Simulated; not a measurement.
A sound run on EuHg₂ (P6/mmm), volume scaled by 0.95 (DFT, LDA, all-electron PAW with datasets made for the crystal, scalar-relativistic):

```yaml
crystal:
  lattice:
    - [4.8857464353, 0.0, 0.0]
    - [-2.4428732176, 4.2311805294, 0.0]
    - [0.0, 0.0, 3.6421912561]
  atoms:
    - { symbol: Eu, position: [0.0, 0.0, 0.0], spin: 7.0 }
    - { symbol: Hg, position: [0.3333333333, 0.6666666667, 0.5] }
    - { symbol: Hg, position: [0.6666666667, 0.3333333333, 0.5] }
magnetization:
  spin_polarized: true
kpoints:
  mp_grid: { grid: [6, 6, 7] }
scf:
  occupations: { method: fermi_dirac, width: 0.05 }
hamiltonian:
  xc: lda
  pseudopotentials: { kind: all_electron, datasets: crystal }
output:
  forces: true
  stress: true
  eigenvalues: false
```

It converged in 12 iterations. Site moments (μB): Eu1 6.78, Hg2 0.00, Hg3 0.00. Cell moment 6.94 μB. Pressure -1.78 GPa.

The input is then changed, output keys apart:

```diff
+  convergence: { dr2_threshold: 0.0 }
+  max_iter: 60
```

Problem. What happens?

Solution. The program refused the input. The fault put in on purpose is a threshold that can't be met; the log may name another complaint first.
```
Error: invalid value for `scf.convergence.dr2_threshold`: must be finite and > 0; got 0 eV
```
